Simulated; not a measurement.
Ca6Sb2PN in space group Fm-3m (No. 225; Ca on 24e, Sb on 8c, P on 4a, N on 4b) under volume change, PBE (plane waves, PAW), atoms relaxed at each volume in a fixed cubic cell.

```
V (Å³/atom)  E − E(relaxed) (meV/atom)  P (GPa)  gap on the k-mesh (eV)
-----------  -------------------------  -------  ----------------------
24.310                            37.4     5.39                    0.48
25.111                             ___      ___                     ___
25.913                             3.7     1.53                    0.58
26.714                             0.0     0.00                    0.63
27.515                             3.4    -1.31                    0.66
28.317                            12.8    -2.44                    0.70
29.118                             ___      ___                     ___
```

Problem. Fill in the missing entries.

Solution. 
- 25.111, E − E(relaxed) (meV/atom): 15.7
- 25.111, P (GPa): 3.31
- 25.111, gap on the k-mesh (eV): 0.53
- 29.118, E − E(relaxed) (meV/atom): 27.5
- 29.118, P (GPa): -3.41
- 29.118, gap on the k-mesh (eV): 0.72

Problem. What does a third-order Birch–Murnaghan fit give for V₀, B₀ and B′?

Solution. V₀ = 26.72 Å³/atom, B₀ = 47.2 GPa, B′ = 4.0.

Problem. How does the gap respond to pressure near equilibrium?

Solution. dE_g/d ln V ≈ 1.3 eV, so dE_g/dP = −(dE_g/d ln V)/B₀ ≈ -28 meV/GPa (for the gap sampled on this mesh).

The start of the workflow was typed in or built on a structure type; neither database checked (COD, Materials Project) lists it. Whether it is the stable phase at ambient conditions was not checked. Symmetry was held in the PBE relaxation; its stability against distortions is not shown here. Scalar-relativistic: spin–orbit coupling is off unless named, which matters more the heavier the elements.

Potentials: the later of the program's two PAW sets.
